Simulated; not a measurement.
## CmCd2 (space group P6/mmm, from a cell of SmCd2)

Computed with an electronic-structure code (plane waves, PAW, 420 eV cutoff): PBE, scalar-relativistic, collinear spin, 8×8×10 k-mesh, Gaussian smearing of 0.05 eV; PAW files: the program's generated set soft_2.

```
CELL_PARAMETERS angstrom
5.06625 0.00000 0.00000
-2.53312 4.38750 0.00000
0.00000 0.00000 3.41593
ATOMIC_POSITIONS crystal
Cm 0.00000 0.00000 0.00000
Cd 0.33333 0.66667 0.50000
Cd 0.66667 0.33333 0.50000
```

The cell came from substitution into a structure type; no database entry of this phase was matched, which doesn't show that none exists.

The geometry is fixed. Moments are started on Cm in several ways. q is the propagation vector of an order in a doubled cell, in units of this cell's reciprocal vectors; doubled cells take an equivalent mesh or are counted from a ferromagnetic run in the same cell, unless said otherwise. Energies count from the first row, the state in which the cell was relaxed.

The starts:
- ferromagnetic
- no spin polarisation
- antiparallel, q = (0, 0, 1/2)
- antiparallel, q = (0, 1/2, 0)
- antiparallel, q = (0, 1/2, 1/2)

Question: Which start ends lowest?

Answer: Lowest, alike within 0.5 meV/atom: ferromagnetic; antiparallel, q = (0, 1/2, 1/2), though «antiparallel, q = (0, 1/2, 0)» lies within 1.1 meV/atom, too near to part.

| start | largest typed moment (μB) | ΔE (meV/atom) | gap on the mesh (eV) | P (GPa) | final spin moments (μB) |
| --- | --- | --- | --- | --- | --- |
| ferromagnetic | 7.63 | 0.0 | metal | 0.0 | Cm 6.94 |
| no spin polarisation | 0.00 | 1616.0 | metal | -3.7 | none |
| antiparallel, q = (0, 0, 1/2) | 7.00 | 6.2 | metal | 0.1 | Cm 6.84, -6.84 |
| antiparallel, q = (0, 1/2, 0) | 7.00 | 0.9 | metal | -0.1 | Cm 6.95, -6.95 |
| antiparallel, q = (0, 1/2, 1/2) | 7.00 | -0.2 | metal | 0.0 | Cm 6.87, -6.87 |

The row without spin polarisation prices the pairing of the open shell's electrons, not a magnetic ordering energy.

Only orders that fit these small cells were tried, so the real crystal's order may be another.

Without a U the 5f levels of Cm lie too near the Fermi level, so their share of the states there, and what hangs on it, is overstated. Spin–orbit coupling, which matters for such heavy elements, is left out. Site moments are of spin, integrated over atomic spheres.

A lower state of the open shells can't be excluded.

Run times: 7 of the runs behind this (inputs of 3 to 6 atoms) needed 7.3 to 81 s of wall time each (median 31 s), on 2 threads (processor not recorded). Among them: PBE single point (5 runs, 3 to 6 atoms), 7.3 to 81 s each; PBE fixed-volume relaxation (3 atoms), 31 s. The times give a sense of scale, and aren't a controlled comparison. The program was a development build.
